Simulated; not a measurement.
SrO:
```
CELL_PARAMETERS angstrom
      3.55485     0.00000     0.00000
      0.00000     3.55485     0.00000
      0.00000     0.00000    31.00000
ATOMIC_POSITIONS crystal
  Sr 0.00000 0.50000 0.45855
  O  0.50000 0.00000 0.46193
  O  0.00000 0.50000 0.53807
  Sr 0.50000 0.00000 0.54145
```
Free-standing layer in the xy plane with vacuum along z and no interaction between images.

Relaxed with r²SCAN+D4. 

**Question.** HSE06 on this cell (PAW) gives a gap of 3.12 eV. What does r²SCAN+D4 give?

**Answer.** 2.50 eV.

Cost on shared cores: the r²SCAN+D4 run (SCF on a 10×10×1 mesh, then bands and DOS) about 80 core-seconds (a rough figure), the HSE06 run (SCF on 6×6×1, then a few points) very roughly 4 core-minutes; the tasks are unlike.

Space group P4/nmm (square). The layer was typed in or built on a layer type; whether it exists free-standing was not checked. The r²SCAN+D4 relaxation kept the symmetry of its start; its stability against distortions is not shown here. Spin–orbit coupling is left out wherever it is not named.

Potentials: the later of the program's two PAW sets.

The program is a plane-wave DFT code.
